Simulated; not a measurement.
In the unnamed program at the PBE level (PAW), B2O3 in the trigonal phase (P3_121; B on 6c, O on 6c, O on 3a) relaxes to a = 4.405 Å, c = 8.896 Å. B has 3 nearest neighbours from 1.37 Å (trigonal planar); O on 6c has 2 nearest neighbours from 1.38 Å (bent); O on 3a has 2 nearest neighbours from 1.37 Å (bent). Its formation energy from the elements is -2.35 eV/atom, with no fitted shifts.

It is gapped at this level: 6.29 eV (indirect).

The workflow started from a Materials Project entry (that database holds measured and hypothetical structures alike); the Crystallography Open Database files this formula in space group No. 152, but the cells were not matched. Its standing as an ambient phase is unchecked. The cell was relaxed with PBE under the symmetry of its start; its stability against distortions is not shown here. The references are the lowest solids computed at this level, not always the standard phases (solids in place of the gases).

Potentials: the later of the program's two PAW sets.
